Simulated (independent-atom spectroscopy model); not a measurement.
**Mg₃Mn₄O₇: ion backscattering**

Material: Mg₃Mn₄O₇, density 4.46 g/cm³ (from a DFT-relaxed cell). Simulated ion backscattering from a thin film (Rutherford cross sections with L'Ecuyer screening, mean atomic weights, no energy loss or resonances); ideal resolution, and atoms about as light as the ion give no peak.

Input settings:

```yaml
task: "rbs"
elements: ["Mg", "Mn", "O"]
counts: [3, 4, 7]
density: 4.46   # g/cm^3
ion: "He"
ion_energy: 2.0   # MeV
scattering_angle: 170   # deg
```

Conditions: 2 MeV ⁴He ions, scattering angle 170°.

```tsv
energy (keV)	assignment	relative intensity	kinematic factor	cross section (b/sr)
725	O	16.0	0.3625	0.0741
1034	Mg	16.6	0.5170	0.179
1497	Mn	100.0	0.7485	0.811
```
